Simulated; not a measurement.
B4C:
Space group Cm (No. 8); a = 8.742 Å, b = 5.580 Å, c = 5.028 Å, α = 90.00°, β = 118.74°, γ = 90.00°

```tsv
atom	site	symmetry	x	y	z
B	2a	m	0.0083	0.5000	0.1617
B	4b	1	0.3371	0.1609	0.5160
B	4b	1	0.1684	0.3375	0.4946
B	2a	m	0.1930	0.5000	0.8192
B	2a	m	0.3104	0.0000	0.1881
B	4b	1	0.4426	0.2545	0.3049
B	4b	1	0.0607	0.2432	0.7012
B	2a	m	0.4996	0.5000	0.0121
C	2a	m	0.4967	0.0000	0.8244
C	2a	m	0.3744	0.5000	0.1187
C	2a	m	0.1215	0.0000	0.8964
```
(The calculation used a cell of 15 atoms; values per cell refer to that cell.)

Relaxed at zero pressure with plane-wave PAW PBEsol.

Problem. The volume is raised by 6 % and shape and atoms relax at that volume. What pressure results, and how do the axes share the change?

Solution. -12.8 GPa; a 2.0 %, b 1.9 %, c 2.2 %; the energy rises by 18 meV/atom.

Problem. The gap sampled on the k-mesh is 2.82 eV before. And after?

Solution. 2.87 eV.

Problem. Give the new structure.

Solution. 
Space group Cm (No. 8); a = 8.9205 Å, b = 5.6875 Å, c = 5.1360 Å, α = 90.00°, β = 118.99°, γ = 90.00°

```tsv
atom	site	symmetry	x	y	z
B	2a	m	0.0076	0.5000	0.1626
B	4b	1	0.3373	0.1607	0.5149
B	4b	1	0.1680	0.3377	0.4960
B	2a	m	0.1934	0.5000	0.8196
B	2a	m	0.3099	0.0000	0.1883
B	4b	1	0.4424	0.2541	0.3054
B	4b	1	0.0607	0.2438	0.7010
B	2a	m	0.4993	0.5000	0.0101
C	2a	m	0.4976	0.0000	0.8243
C	2a	m	0.3767	0.5000	0.1180
C	2a	m	0.1200	0.0000	0.8964
```

The phase is kept; no other phase was compared at this pressure.

The workflow started from a Materials Project entry (that database holds measured and hypothetical structures alike); the Crystallography Open Database copy checked does not list it. Its standing as an ambient phase is unchecked. The PBEsol relaxation kept the symmetry of its start; whether a distortion lowers the energy is not shown.

Potentials: the earlier of the program's two PAW sets. The files were generated under PBE; for other functionals the program regenerates the frozen cores, and for LDA and PBEsol the local potential too.
